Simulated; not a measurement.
hypothetical YbSi₂ (fluorite)

```
YbSi2
1.0
    0.00000     3.22867     3.22867
    3.22867     0.00000     3.22867
    3.22867     3.22867     0.00000
Yb Si
1 2
Direct
  0.00000   0.00000   0.00000
  0.25000   0.25000   0.25000
  0.75000   0.75000   0.75000
```

In each cell atom 1 (Yb, nearest neighbour Si at 2.796 Å; its periodic images, 4.6 Å or more away, move with it) moves by s·(0.707, 0.707, 0.000) (along Cartesian [110]), the rest being held.

Calculation: PBE (plane waves to 420 eV, PAW, scalar-relativistic). k mesh 10×10×10 (Γ-centred), Fermi-Dirac smearing 0.05 eV. The energy includes the smearing's −TS. With partly filled bands, energies and forces of such displacements shift with the k mesh and the smearing. The PAW data are the program's earlier set. YbSi2 is run without spin polarisation. YbSi2 was placed on the fluorite prototype; in this space group it isn't among the measured cells at hand, so it is a hypothetical phase, unless it forms under other conditions. YbSi2 was relaxed with its symmetry unable to fall. The f-shell state is unchecked: a lower one may exist. The zero of ΔE is the undisplaced structure. The last digit holds for this mesh only.

| s (Å) | ΔE (meV/cell) |
|---|---|
| -0.560 | 1555.7 |
| -0.448 | 957.2 |
| -0.336 | withheld |
| -0.224 | 225.3 |
| -0.112 | 55.4 |
| 0.000 | 0.0 |
| 0.112 | 55.4 |
| 0.224 | 225.3 |
| 0.336 | withheld |
| 0.448 | 957.2 |
| 0.560 | 1555.7 |

Fit an even polynomial form (powers 2, 4, 6) to the given rows and predict ΔE at s = -0.336.

Least squares on the 9 given rows: ΔE = (4391)·s² + (2003)·s⁴ + (-594.6)·s⁶, in meV/cell with s in Å; root-mean-square residual 0.02 meV/cell. At -0.336 the fit gives 520.4 meV/cell; the calculation gives 520.4 meV/cell, the same to the digits shown. The quadratic term alone would give 495.7 meV/cell.

(A displaced cell: forces are minus the slopes of the energy, force constants its curvatures, and phonons follow from these.)
